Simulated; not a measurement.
Starting cell, Si (space group Ia-3):

```yaml
crystal:
  lattice:
    - [-6.65864, 6.65864, 6.65864]
    - [3.32932, -3.32932, 3.32932]
    - [3.32932, 3.32932, -3.32932]
  atoms:
    - { symbol: Si, position: [0.10148, 0.20295, 0.20295] }
    - { symbol: Si, position: [0.60148, 0.20295, 0.20295] }
    - { symbol: Si, position: [0.25000, 0.00000, 0.29705] }
    - { symbol: Si, position: [0.75000, 0.00000, 0.29705] }
    - { symbol: Si, position: [0.14852, 0.50000, 0.00000] }
    - { symbol: Si, position: [0.64852, 0.50000, 0.00000] }
    - { symbol: Si, position: [0.00000, 0.29705, 0.50000] }
    - { symbol: Si, position: [0.50000, 0.29705, 0.50000] }
    - { symbol: Si, position: [0.39852, 0.79705, 0.79705] }
    - { symbol: Si, position: [0.89852, 0.79705, 0.79705] }
    - { symbol: Si, position: [0.25000, 0.00000, 0.70295] }
    - { symbol: Si, position: [0.75000, 0.00000, 0.70295] }
    - { symbol: Si, position: [0.35148, 0.50000, 0.00000] }
    - { symbol: Si, position: [0.85148, 0.50000, 0.00000] }
    - { symbol: Si, position: [0.00000, 0.70295, 0.50000] }
    - { symbol: Si, position: [0.50000, 0.70295, 0.50000] }
```

The atoms are displaced by Q × the pattern below (from a DFPT mode at N = (0.5, 0.0, 0.0), largest move 1; Q in Å), at fixed cell. It is one choice among 2 degenerate patterns. (q is in reciprocal vectors of the primitive cell; the cell shown is doubled to hold the pattern.)

```tsv
atom	x	y	z
Si1	-0.428	0.753	0.500
Si2	0.428	-0.753	-0.500
Si3	-0.611	0.585	-0.222
Si4	0.611	-0.585	0.222
Si5	-0.486	-0.570	-0.454
Si6	0.486	0.570	0.454
Si7	-0.539	-0.549	0.251
Si8	0.539	0.549	-0.251
Si9	-0.049	-0.585	-0.211
Si10	0.049	0.585	0.211
Si11	0.294	-0.204	-0.024
Si12	-0.294	0.204	0.024
Si13	0.234	-0.318	-0.018
Si14	-0.234	0.318	0.018
Si15	0.062	-0.025	0.120
Si16	-0.062	0.025	-0.120
```

Method: PBE (plane waves to 420 eV, PAW, scalar-relativistic). k mesh 5×10×10 (Γ-centred), Fermi-Dirac smearing 0.05 eV. Energies are smeared free energies. Stress and pressure are positive under compression. With partly filled bands, energies and forces of such displacements shift with the k mesh and the smearing. Si was relaxed with its symmetry unable to fall. This is one of several known forms of Si; the measured ambient cells at hand have space group No. 227. The zero of ΔE is the undisplaced structure.

| Q (Å) | ΔE (eV/cell) | P (GPa) | −dE/dQ from forces (eV/Å) |
|---|---|---|---|
| -0.280 | 0.757 | -0.8 | 5.315 |
| -0.233 | 0.528 | -0.5 | 4.479 |
| -0.187 | 0.339 | -0.4 | 3.613 |
| -0.140 | 0.191 | -0.2 | 2.725 |
| -0.093 | 0.085 | -0.1 | 1.823 |
| -0.047 | 0.021 | 0.0 | 0.913 |
| 0.000 | 0.000 | 0.0 | 0.000 |
| 0.047 | 0.021 | 0.0 | -0.913 |
| 0.093 | 0.085 | -0.1 | -1.823 |
| 0.140 | 0.191 | -0.2 | -2.725 |
| 0.187 | 0.339 | -0.4 | -3.613 |
| 0.233 | 0.528 | -0.5 | -4.479 |
| 0.280 | 0.757 | -0.8 | -5.315 |

Key numbers:

* **Energy at Q = 0.280 Å**: 757 meV/cell
* **Space group of the distorted cell**: P1 (No. 1), lowered from Ia-3
* **Symmetry of the curve**: even: the same for both signs
* **Shape of the curve**: a single well with its minimum at or next to zero displacement
* **Harmonic wavenumber from the curvature (finite differences)**: 156 cm⁻¹

(A displaced cell: forces are minus the slopes of the energy, force constants its curvatures, and phonons follow from these.)
